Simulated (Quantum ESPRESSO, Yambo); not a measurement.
A free-standing MoSe₂ monolayer (symmetry P-6m2, slab cell 16.3 Å high) under biaxial strain (in the plane), counted from the cell relaxed with PBEsol, atoms relaxed at each step. PBEsol (Quantum ESPRESSO, PseudoDojo norm-conserving, 86 Ry, scalar-relativistic); G0W0 in Yambo (6×6×1 Γ-centred k mesh, bands 12 to 114 and a 7 Ry block in the screening, 114 bands in G with the Bruneval-Gonze terminator, plasmon pole fitted at 27.2 eV, slab-truncated Coulomb interaction, stochastic integration of W near q = 0).

```
strain s (%)  PBEsol direct gap at K (eV)  G0W0 direct gap at K (eV)
------------  ---------------------------  -------------------------
-3                                      ?                          ?
-1.5                                1.750                      2.526
0                                   1.583                      2.352
+1.5                                1.429                      2.183
+3                                  1.290                      2.023
+5                                  1.129                      1.825
```

**Question.** Fit a parabola in s to each column by least squares and predict the withheld row.

**Answer.** PBEsol: E = 1.582 − 0.1071 s + 0.0033 s² (largest residual 1 meV), giving 1.933 eV at s = -3; the run gave 1.928 eV, a miss of 5 meV. G0W0: E = 2.351 − 0.1145 s + 0.0019 s² (largest residual 1 meV), giving 2.711 eV at s = -3; the run gave 2.700 eV, a miss of 12 meV. The withheld row lies outside the fitted range, so this is an extrapolation. The GW settings are held fixed; their convergence isn't established. The screening block changes size along the series (321 vectors at -3 %, 333 vectors at -1.5 %, 343 vectors at +0 %, 345 vectors at +1.5 %, 345 vectors at +3 %, 345 vectors at +5 %), which puts steps into the G0W0 values. Spin-orbit splittings are left out.

The standard potential for Se keeps a d shell in the valence without the s and p states of that shell. In tests on such compounds this moved G0W0 gaps by up to about 0.9 eV, so absolute quasiparticle energies here are unreliable; differences between settings are what counts.
